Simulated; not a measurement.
YAs4Si2:
```yaml
crystal:
  lattice:
    - [3.82002, 0.00000, 0.00000]
    - [-1.91001, 3.30823, 0.00000]
    - [0.00000, 0.00000, 47.00000]
  atoms:
    - { symbol: As, position: [0.33333, 0.66667, 0.39054] }
    - { symbol: Si, position: [0.66667, 0.33333, 0.41298] }
    - { symbol: As, position: [0.66667, 0.33333, 0.46241] }
    - { symbol: Y, position: [0.00000, 0.00000, 0.50000] }
    - { symbol: As, position: [0.33333, 0.66667, 0.53759] }
    - { symbol: Si, position: [0.33333, 0.66667, 0.58702] }
    - { symbol: As, position: [0.66667, 0.33333, 0.60946] }
```
Free-standing layer in the xy plane with vacuum along z and no interaction between images.

Relaxed with PBE.

Problem. Tabulate the total density of states from PBE (plane waves, PAW).

Solution. States/eV per cell of 7 atoms, means over 0.25 eV bins, energy of the bin centre from the Fermi level.

```tsv
E (eV)	total
-7.85	0.00
-7.60	0.12
-7.35	4.51
-7.10	2.16
-6.85	1.54
-6.60	1.29
-6.35	1.19
-6.10	1.29
-5.85	2.13
-5.60	0.53
-5.35	0.74
-5.10	0.51
-4.85	0.00
-4.60	0.51
-4.35	1.12
-4.10	4.04
-3.85	3.24
-3.60	5.03
-3.35	5.16
-3.10	4.77
-2.85	5.20
-2.60	5.41
-2.35	3.82
-2.10	3.77
-1.85	2.34
-1.60	7.02
-1.35	4.28
-1.10	7.75
-0.85	4.77
-0.60	4.29
-0.35	2.28
-0.10	1.28
0.15	1.71
0.40	0.99
0.65	1.41
0.90	1.63
1.15	2.03
1.40	3.67
1.65	2.48
1.90	2.96
2.15	6.42
2.40	4.55
2.65	4.24
2.90	4.06
3.15	3.63
3.40	5.13
3.65	5.90
3.90	5.97
4.15	4.80
4.40	6.14
4.65	4.48
```

Space group P-3m1 (MA2Z4 (octahedral core, outer Z over the far inner Z)-type). The layer was typed in or built on a layer type; whether it exists free-standing was not checked. Symmetry was held in the PBE relaxation; whether a distortion lowers the energy is not shown. The workflow began spin-polarised and lost its moments. The density of states is that of the non-magnetic state. Scalar-relativistic: spin–orbit coupling is off unless named, which matters more the heavier the elements.

Potentials: the later of the program's two PAW sets.
